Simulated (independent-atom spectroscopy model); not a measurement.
Calculated for a thin film: kinematic factor at the mean atomic weight, Rutherford cross section in the laboratory frame with L'Ecuyer screening, area = atoms × cross section. Energy loss, isotope splitting and nuclear resonances are left out, resolution is ideal, and atoms about as light as the ion give no peak. Conditions: 0.3 MeV ¹H ions, scattering angle 150°.

**Question.** Which composition gives this spectrum?

```
energy (keV)  relative intensity
       293.0                83.2
       294.7               100.0
```

In this model the signal per atom, relative to the largest, is 0.624 for the peak at 293.0, 1.00 for the peak at 294.7.

A. TbBi
B. TbBi₃
C. Tb₄Bi₃
D. Tb₂Bi

**Answer.** C. Assignments: 293.0 Tb, 294.7 Bi. Intensity over signal per atom gives Tb 83.2/0.624 ≈ 130, Bi 100.0/1.00 ≈ 100, in the ratio 4 : 3.
